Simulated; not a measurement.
Name crystals whose computed values (PBEsol in a plane-wave PAW code) fall in these windows: electron conductivity mass (mₑ) 0.025 to 0.031; gap (eV) 0.077 to 0.10.



```tsv
crystal	electron conductivity mass (mₑ)	gap (eV)
CdTe, P6_222 (Cd on 3d, Te on 3c)	0.027	0.09
```
Others may fit too.

Typed or built starts, not in the databases checked: CdTe, P6_222 (Cd on 3d, Te on 3c). Not the usual ambient phase: CdTe, P6_222 (Cd on 3d, Te on 3c). The cell was relaxed under the symmetry of its start. Scalar-relativistic: spin–orbit coupling is off unless named, which matters more the heavier the elements.

Potentials: the earlier of the program's two PAW sets. The files were generated under PBE; for other functionals the program regenerates the frozen cores, and for LDA and PBEsol the local potential too.
